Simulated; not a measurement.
# Co started on a C site in diamond, 64 atoms, charge +1

Theory: DFT, PBEsol, PAW, plane waves.

Command:

```sh
dft run in.yaml --threads 2 --pin off --max-ram 20900MiB --runs-dir r --events-out ev --progress --plain --backend cuda --devices 0, --max-vram 18GiB
```

The input less its lattice and atoms (starting moments on atoms near the defect: 4 μB in all):

```yaml
crystal:
  symmetry: { detect: false }
kpoints:
  mp_grid: { grid: [1, 1, 1], shift: [0.25, 0.25, 0.25] }
hamiltonian:
  xc: pbesol
total_charge: 1
magnetization:
  spin_polarized: true
scf:
  occupations: { method: fermi_dirac, width: 0.01 }
relax:
  f_tol: 0.03
  max_steps: 80
  escape_saddle: false
  adjacent_minimum: "off"
output:
  forces: true
  eigenvalues: true
  populations: true
  charged_corrections: { epsilon: 5.7 }
```

Start:

```xyz
64
Lattice="7.1076 0.0000 0.0000 0.0000 7.1076 0.0000 0.0000 0.0000 7.1076" Properties=species:S:1:pos:R:3 pbc="T T T"
C     0.0002    0.0117    0.0211
C     7.0780    7.0695    3.5655
C     7.0864    3.5318    0.0056
C     0.0112    3.5632    3.5684
C     3.5402    0.0068    7.0936
C     3.5698    0.0158    3.5584
C     3.5377    3.5351    7.0987
C     0.8835    0.9025    0.8619
C     0.8906    0.8790    4.4120
C     0.9137    4.4145    0.8809
C     0.8439    4.4147    4.4613
C     4.4663    0.8670    0.8940
C     4.3996    0.8824    4.4261
C     4.4356    4.4328    0.8886
C     4.4512    4.4277    4.4171
C     1.7783    1.7509    0.0169
C     1.7835    1.7760    3.5428
C     1.7871    5.3402    7.0935
C     1.7729    5.3457    3.5179
C     5.3436    1.7798    7.0751
C     5.3550    1.7756    3.5817
C     5.3191    5.3339    7.0821
C     5.3477    5.3408    3.5684
C     2.6502    2.6471    0.8812
C     2.6578    2.7031    4.4526
C     2.6464    6.2596    0.8681
C     2.6739    6.2378    4.4416
C     6.2388    2.6346    0.8778
C     6.2293    2.6660    4.4480
C     6.2023    6.2068    0.8722
C     6.2276    6.2080    4.4542
C     1.7661    0.0035    1.7871
C     1.7610    0.0188    5.3622
C     1.7519    3.5282    1.7735
C     1.7909    3.5741    5.3429
C     5.3244    7.0967    1.7754
C     5.3274    0.0136    5.3252
C     5.3340    3.5703    1.7423
C     5.3440    3.5627    5.3140
C     2.6823    0.8975    2.6909
C     2.6612    0.9014    6.2017
C     2.6343    4.4070    2.6499
C     2.6753    4.4361    6.2217
C     6.2171    0.8658    2.6571
C     6.2387    0.8948    6.2103
C     6.2180    4.4490    2.6817
C     6.2247    4.4301    6.1560
C     7.1034    1.7682    1.7434
C     0.0105    1.7791    5.3243
C     0.0192    5.3285    1.7757
C     0.0258    5.3457    5.3604
C     3.5390    1.7742    1.7732
C     3.5587    1.7833    5.3504
C     3.5021    5.2920    1.7634
C     3.5626    5.2784    5.3325
C     0.8852    2.6418    2.6376
C     0.8988    2.6690    6.2246
C     0.8563    6.2322    2.6472
C     0.8759    6.1916    6.2395
C     4.4331    2.6453    2.6416
C     4.4245    2.6663    6.2295
C     4.4555    6.2281    2.6760
C     4.4296    6.2257    6.2508
Co    3.5394    3.5429    3.5561
```

Steps:

| step | energy less the first (eV) | largest force component (eV/Å) |
| --- | --- | --- |
| start | 0.000 | 8.032 |
| 1 | -3.950 | 4.354 |
| 2 | -5.362 | 0.425 |
| 3 | -5.383 | 0.062 |
| 4 | -5.383 | 0.036 |
| 5 | -5.383 | 0.016 |

A structure on the way, about -5.38 eV from the start:

```xyz
64
Lattice="7.1076 0.0000 0.0000 0.0000 7.1076 0.0000 0.0000 0.0000 7.1076" Properties=species:S:1:pos:R:3 pbc="T T T"
C     7.1051    7.1035    7.1037
C     7.1030    7.1019    3.5557
C     7.1032    3.5549    7.1020
C     7.1056    3.5500    3.5506
C     3.5562    7.1022    7.1022
C     3.5514    7.1044    3.5506
C     3.5514    3.5501    7.1043
C     0.8879    0.8865    0.8868
C     0.8717    0.8702    4.4417
C     0.8720    4.4410    0.8703
C     0.8818    4.4391    4.4396
C     4.4426    0.8707    0.8708
C     4.4406    0.8802    4.4397
C     4.4404    4.4393    0.8805
C     4.5383    4.5367    4.5368
C     1.7723    1.7709    0.0008
C     1.7524    1.7504    3.5556
C     1.7717    5.3282    7.1010
C     1.7559    5.3480    3.5536
C     5.3300    1.7702    7.1010
C     5.3491    1.7548    3.5537
C     5.3295    5.3277    7.1044
C     5.3469    5.3454    3.5561
C     2.6660    2.6645    0.8805
C     2.5505    2.5473    4.5617
C     2.6576    6.2333    0.8702
C     2.6669    6.2230    4.4418
C     6.2344    2.6564    0.8704
C     6.2242    2.6653    4.4419
C     6.2173    6.2159    0.8853
C     6.2299    6.2282    4.4425
C     1.7722    0.0007    1.7716
C     1.7715    7.1006    5.3288
C     1.7519    3.5545    1.7505
C     1.7566    3.5531    5.3483
C     5.3300    7.1010    1.7704
C     5.3294    7.1046    5.3286
C     5.3492    3.5530    1.7557
C     5.3463    3.5552    5.3452
C     2.6660    0.8801    2.6650
C     2.6578    0.8701    6.2333
C     2.5490    4.5621    2.5475
C     2.6668    4.4411    6.2232
C     6.2342    0.8701    2.6570
C     6.2174    0.8851    6.2162
C     6.2245    4.4413    2.6658
C     6.2299    4.4416    6.2282
C     0.0021    1.7709    1.7713
C     7.1021    1.7700    5.3288
C     7.1024    5.3281    1.7703
C     7.1060    5.3280    5.3283
C     3.5564    1.7502    1.7508
C     3.5547    1.7548    5.3481
C     3.5544    5.3485    1.7550
C     3.5572    5.3451    5.3456
C     0.8819    2.6646    2.6650
C     0.8714    2.6564    6.2334
C     0.8709    6.2331    2.6569
C     0.8866    6.2157    6.2162
C     4.5603    2.5493    2.5507
C     4.4428    2.6655    6.2229
C     4.4426    6.2233    2.6658
C     4.4430    6.2283    6.2287
Co    3.5294    3.5340    3.5316
```

End:

```xyz
64
Lattice="7.1076 0.0000 0.0000 0.0000 7.1076 0.0000 0.0000 0.0000 7.1076" Properties=species:S:1:pos:R:3 pbc="T T T"
C     7.1048    7.1035    7.1038
C     7.1030    7.1018    3.5554
C     7.1030    3.5550    7.1020
C     7.1056    3.5501    3.5505
C     3.5564    7.1018    7.1020
C     3.5515    7.1042    3.5505
C     3.5516    3.5502    7.1046
C     0.8879    0.8866    0.8869
C     0.8719    0.8706    4.4410
C     0.8718    4.4407    0.8708
C     0.8815    4.4393    4.4397
C     4.4420    0.8707    0.8710
C     4.4407    0.8801    4.4397
C     4.4407    4.4393    0.8805
C     4.5387    4.5371    4.5376
C     1.7724    1.7711    0.0010
C     1.7522    1.7507    3.5549
C     1.7715    5.3282    7.1009
C     1.7565    5.3477    3.5542
C     5.3295    1.7701    7.1009
C     5.3490    1.7552    3.5542
C     5.3294    5.3281    7.1047
C     5.3465    5.3450    3.5558
C     2.6659    2.6645    0.8807
C     2.5497    2.5481    4.5611
C     2.6581    6.2330    0.8702
C     2.6668    6.2229    4.4417
C     6.2341    2.6569    0.8703
C     6.2242    2.6654    4.4417
C     6.2170    6.2157    0.8855
C     6.2293    6.2280    4.4418
C     1.7724    0.0007    1.7714
C     1.7715    7.1006    5.3285
C     1.7521    3.5546    1.7511
C     1.7566    3.5538    5.3480
C     5.3295    7.1006    1.7705
C     5.3295    7.1043    5.3284
C     5.3490    3.5538    1.7556
C     5.3465    3.5554    5.3454
C     2.6659    0.8803    2.6649
C     2.6581    0.8699    6.2332
C     2.5493    4.5611    2.5481
C     2.6668    4.4414    6.2232
C     6.2341    0.8700    2.6572
C     6.2170    0.8852    6.2160
C     6.2242    4.4414    2.6658
C     6.2293    4.4415    6.2283
C     0.0020    1.7711    1.7714
C     7.1020    1.7701    5.3285
C     7.1019    5.3282    1.7705
C     7.1057    5.3281    5.3284
C     3.5559    1.7509    1.7513
C     3.5553    1.7551    5.3480
C     3.5553    5.3477    1.7554
C     3.5568    5.3451    5.3455
C     0.8817    2.6645    2.6649
C     0.8712    2.6569    6.2332
C     0.8712    6.2330    2.6572
C     0.8865    6.2157    6.2160
C     4.5617    2.5487    2.5492
C     4.4428    2.6654    6.2232
C     4.4428    6.2228    2.6658
C     4.4429    6.2280    6.2283
Co    3.5322    3.5328    3.5323
```

The calculation finished and met its thresholds.

Time: 14 s of wall time on one NVIDIA H100 with 2 processor threads, on a host shared with other runs; peak host memory 1.3 GiB.

**Question.** How much energy did the relaxation gain, and which atom moved most?

**Answer.** 5.38 eV in 5 steps, from a start with small random displacements; atom 25 (C) moved 0.22 Å, the median atom 0.03 Å (drift of the whole cell removed).

The moment started at 4 μB and ended at 0.0 μB; no other spin state is shown. The program warned that the state may not be the lowest. The one k point has no symmetry partners, which can distort the end along one axis.
